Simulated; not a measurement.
MnBr2:
```xyz
3
Lattice="3.8495 0.0000 0.0000 -1.9248 3.3338 0.0000 0.0000 0.0000 6.3070" Properties=species:S:1:pos:R:3 pbc="T T T"
Mn     0.0000     0.0000     0.0000
Br     0.0000     2.2225     1.5100
Br     1.9248     1.1113     4.7969
```
The run is spin-polarised; directions of the spins, atom by atom: ↑ 0 0.

Relaxed with r²SCAN+D4. Special points in fractions of this cell's reciprocal vectors: Γ (0.000, 0.000, 0.000); M (0.500, 0.000, 0.000); K (0.333, 0.333, 0.000); A (0.000, 0.000, 0.500); L (0.500, 0.000, 0.500); H (0.333, 0.333, 0.500).

Task: List the band energies nearest the valence-band maximum at these points for r²SCAN+D4 in a plane-wave PAW code.

Result: In eV from the valence-band maximum; about four levels below and three above (degenerate sets whole), none deeper than 8.9 eV; points with the same levels are listed once.

| k | below | above |
|---|---|---|
| Γ ↑ | -1.37 -1.37 -1.22 -0.09 -0.09 | 3.61 5.37 8.46 8.46 |
| M ↑ | -2.36 -2.15 -0.40 -0.10 | 4.77 6.14 7.39 |
| K ↑ | -1.93 -1.93 -0.77 -0.77 | 5.04 8.37 8.37 |
| A ↑ | -1.46 -1.46 0.00 0.00 | 4.89 5.40 8.29 8.29 |
| L ↑ | -2.23 -2.17 -0.30 -0.28 | 4.50 5.84 7.73 |
| H ↑ | -2.06 -2.06 -0.30 -0.30 | 5.78 7.07 7.07 |
| Γ ↓ | -2.20 -2.20 -1.23 -1.23 -1.08 | 2.98 2.98 3.14 |
| M ↓ | -2.74 -2.39 -2.26 -2.10 | 2.56 3.51 3.55 |
| K ↓ | -3.48 -3.48 -2.74 -2.45 -2.45 | 3.22 3.43 3.43 |
| A ↓ | -2.14 -2.14 -1.32 -1.32 | 2.97 2.97 3.14 |
| L ↓ | -2.26 -2.23 -2.21 -2.07 | 2.59 3.50 3.56 |
| H ↓ | -3.80 -3.80 -3.05 -2.00 -2.00 | 3.27 3.40 3.40 |

Space group P-3m1 (CdI2 type). The workflow started from a Materials Project entry (that database holds measured and hypothetical structures alike); the Crystallography Open Database files this formula in space group No. 164, but the cells were not matched. Whether it is the stable phase at ambient conditions was not checked. The r²SCAN+D4 relaxation kept the symmetry of its start; whether a distortion lowers the energy is not shown. Spin order of the final state: ferromagnetic, which is not the lowest found: of 5 collinear orders compared on coarse meshes, the four antiferromagnetic ones (in doubled cells) all came out slightly lower, by less than 1 meV/atom. The levels above are those of the ferromagnetic order. Other orbital occupations within this spin state were not tried. No Hubbard U is applied. Spin–orbit coupling is left out wherever it is not named.

Potentials: the later of the program's two PAW sets.
